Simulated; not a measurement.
# ZnInH14O7F5: Quadrupolar parameters

The cell is a Materials Project structure (computed, not necessarily an observed phase).

Space group P-1 (No. 2); a = 6.5914, b = 8.9188, c = 8.9465 Å, α = 103.34°, β = 97.93°, γ = 96.65°.

```
site  Wyckoff  site symmetry       x       y       z
 Zn1       1e             -1  0.5000  0.5000  0.0000
 Zn2       1f             -1  0.5000  0.0000  0.5000
 In3       1g             -1  0.0000  0.5000  0.5000
 In4       1a             -1  0.0000  0.0000  0.0000
  H5       2i              1  0.5585  0.5378  0.3148
  H7       2i              1  0.3191  0.5221  0.2532
  H9       2i              1  0.2439  0.0629  0.6965
 H11       2i              1  0.4506  0.1753  0.7783
 H13       2i              1  0.4733  0.2010  0.0193
 H15       2i              1  0.7010  0.2515  0.9875
 H17       2i              1  0.9012  0.5566  0.1599
 H19       2i              1  0.1035  0.3535  0.9705
 H21       2i              1  0.8864  0.0606  0.6635
 H23       2i              1  0.1620  0.7742  0.3583
 H25       2i              1  0.6102  0.8547  0.7300
 H27       2i              1  0.6234  0.7387  0.5674
 H29       2i              1  0.1115  0.7964  0.6981
 H31       2i              1  0.3163  0.7401  0.6416
 O33       2i              1  0.3685  0.1188  0.6752
 O35       2i              1  0.2023  0.8872  0.3983
 O37       2i              1  0.5439  0.8175  0.6188
 O39       2i              1  0.5538  0.2639  0.9639
 O41       2i              1  0.4495  0.4936  0.2234
 O43       2i              1  0.1878  0.4289  0.9307
 O45       2i              1  0.1774  0.7033  0.6643
 F47       2i              1  0.7351  0.6026  0.4784
 F49       2i              1  0.0992  0.5797  0.3143
 F51       2i              1  0.9392  0.2233  0.0079
 F53       2i              1  0.3119  0.0878  0.0857
 F55       2i              1  0.0432  0.9675  0.7648
```

One atom of each set is listed.

Level of theory: DFT, r2SCAN, plane waves and PAW, scalar-relativistic, 500 eV cutoff, Γ-centred 4×3×3 k-points, Fermi–Dirac smearing 0.02 eV.

V_zz is the principal component of the electric field gradient with the largest magnitude, η = (V_xx − V_yy)/V_zz and C_Q = eQV_zz/h. ν_Q = 3|C_Q|/[2I(2I − 1)].

Zn-67: I = 5/2, Q = 122.0 mb; 115In: I = 9/2, Q = 772.0 mb; ²H: I = 1, Q = 2.858 mb; O-17: I = 5/2, Q = -25.58 mb. Quadrupole moments are those of Pyykkö's year-2017 table.

| site | atoms | first shell | C_Q (MHz) | η | ν_Q (MHz) |
| --- | --- | --- | --- | --- | --- |
| Zn1 | 1 | 6 O at 2.05–2.13 Å | 4.40 | 0.55 | 0.660 |
| Zn2 | 1 | 6 O at 2.04–2.16 Å | 10.4 | 0.98 | 1.55 |
| In3 | 1 | 4 F at 2.07–2.11 Å, 2 O at 2.15 Å | 49.6 | 0.81 | 2.07 |
| In4 | 1 | 6 F at 2.06–2.12 Å | 94.5 | 0.49 | 3.94 |
| H5 | 2 | 1 O at 0.98 Å; also 1 F at 1.68 Å | 0.232 | 0.15 | 0.347 |
| H7 | 2 | 1 O at 0.98 Å; also 1 F at 1.71 Å | 0.242 | 0.13 | 0.363 |
| H9 | 2 | 1 O at 0.98 Å; also 1 F at 1.75 Å | 0.250 | 0.11 | 0.376 |
| H11 | 2 | 1 O at 0.99 Å; also 1 O at 1.67 Å | 0.206 | 0.16 | 0.309 |
| H13 | 2 | 1 O at 0.99 Å; also 1 F at 1.64 Å | 0.219 | 0.12 | 0.328 |
| H15 | 2 | 1 O at 0.99 Å; also 1 F at 1.61 Å | 0.212 | 0.12 | 0.318 |
| H17 | 2 | 1 O at 0.98 Å; also 1 F at 1.72 Å | 0.249 | 0.14 | 0.373 |
| H19 | 2 | 1 O at 0.98 Å; also 1 F at 1.62 Å | 0.225 | 0.15 | 0.338 |
| H21 | 2 | 1 O at 0.98 Å; also 1 F at 1.69 Å | 0.240 | 0.13 | 0.360 |
| H23 | 2 | 1 O at 0.98 Å; also 1 F at 1.68 Å | 0.235 | 0.14 | 0.353 |
| H25 | 2 | 1 O at 0.99 Å; also 1 F at 1.60 Å | 0.203 | 0.10 | 0.304 |
| H27 | 2 | 1 O at 0.99 Å; also 1 F at 1.60 Å | 0.207 | 0.12 | 0.310 |
| H29 | 2 | 1 O at 0.99 Å; also 1 F at 1.64 Å | 0.219 | 0.14 | 0.329 |
| H31 | 2 | 1 O at 1.00 Å; also 1 O at 1.64 Å | 0.184 | 0.16 | 0.277 |
| O33 | 2 | 2 H at 0.98–0.99 Å, 1 Zn at 2.04 Å | 8.45 | 0.66 | 1.27 |
| O35 | 2 | 2 H at 0.98 Å, 1 Zn at 2.08 Å | 8.88 | 0.65 | 1.33 |
| O37 | 2 | 2 H at 0.99 Å, 1 Zn at 2.16 Å; also 1 H at 1.64 Å | 6.72 | 0.85 | 1.01 |
| O39 | 2 | 2 H at 0.99 Å, 1 Zn at 2.13 Å; also 1 H at 1.67 Å | 7.15 | 0.84 | 1.07 |
| O41 | 2 | 2 H at 0.98 Å, 1 Zn at 2.08 Å | 8.67 | 0.68 | 1.30 |
| O43 | 2 | 2 H at 0.98 Å, 1 Zn at 2.05 Å | 9.30 | 0.57 | 1.39 |
| O45 | 2 | 2 H at 0.99–1.00 Å, 1 In at 2.15 Å | 8.15 | 0.56 | 1.22 |

At H5, H7, H9, H11, H13 and H15 and others V_zz points along its bond to O (within 3°) in each case. 

F has no stable isotope with a ground-state quadrupole moment in the table, so these sites are left out.

Without spin–orbit coupling (the program notes it for In) the gradients can shift by some per cent, and by up to a factor of two, as the program warns. With these PAW files V_zz is typically within 2 to 3 % of all-electron values, but misses above 10 % occur on Zn. The lattice is static: at room temperature water may turn and average the couplings of its hydrogen. Where η is near 1 the sign of V_zz means little.

Cost: the run behind this (56 atoms in its input) needed 11 min of wall time on one thread of Arm Neoverse N1, with a peak memory of 2.6 GiB. Launch command: `dft run input.yaml --threads 1 --pin off --max-ram 3072MiB --backend cpu --events-out ev --progress --plain --runs-dir out`. The host was shared, so the time is rough. The program was a development build.
